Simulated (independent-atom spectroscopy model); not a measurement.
Simulated ion backscattering from a thin film (Rutherford cross sections with L'Ecuyer screening, mean atomic weights, no energy loss or resonances); ideal resolution, and atoms about as light as the ion give no peak. Conditions: 2 MeV ⁷Li ions, scattering angle 120°.

Q: Which composition gives this spectrum?

```tsv
energy (keV)	relative intensity
1095	30.1
1786	100.0
```

In this model the signal per atom, relative to the largest, is 0.0502 for the peak at 1095, 1.00 for the peak at 1786.

A. ReCl₄
B. Re₂Cl₅
C. ReCl₆
D. ReCl₃

A: C. Assignments: 1095 Cl, 1786 Re. Intensity over signal per atom gives Cl 30.1/0.0502 ≈ 600, Re 100.0/1.00 ≈ 100, in the ratio 6 : 1.
